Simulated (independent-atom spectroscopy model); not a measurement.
## X-ray reflectivity of Be / Sn / Si

Calculated: specular X-ray reflectivity by Parratt recursion with Névot-Croce roughness and Henke factors; no beam divergence or background; θ is the grazing angle of incidence, not 2θ. Photon energy 6930.3 eV; layers from the top.

```tsv
layer	density (g/cm³)	thickness (nm)	roughness of its top (nm)
Be	1.85	12.4	0.31
Sn	6.6	29.4	0.62
Si	2.33	substrate	0.76
```

(θ (°), log₁₀ R): (0.080, 0.00), (0.110, 0.00), (0.140, -0.01), (0.170, -0.01), (0.200, -0.01), (0.230, -0.03), (0.260, -0.05), (0.290, -0.10), (0.320, -0.19), (0.350, -0.31), (0.380, -0.44), (0.410, -0.66), (0.440, -0.93), (0.470, -0.96), (0.500, -1.26), (0.530, -1.66), (0.560, -1.59), (0.590, -1.72), (0.620, -2.25), (0.650, -3.19), (0.680, -2.85), (0.710, -2.42), (0.740, -2.28), (0.770, -2.43), (0.800, -2.83), (0.830, -2.65), (0.860, -2.38), (0.890, -2.43), (0.920, -2.81), (0.950, -3.37), (0.980, -3.17), (1.010, -3.08), (1.040, -3.28), (1.070, -3.58), (1.100, -3.94), (1.130, -4.47), (1.160, -3.68), (1.190, -3.25), (1.220, -3.20), (1.250, -3.44)

The reflectivity stays below one half from 0.35° on. Away from its ends the grid shows 5 minima deeper than 0.02 in log₁₀ R, and log₁₀ R is -3.4 at 1.25°.
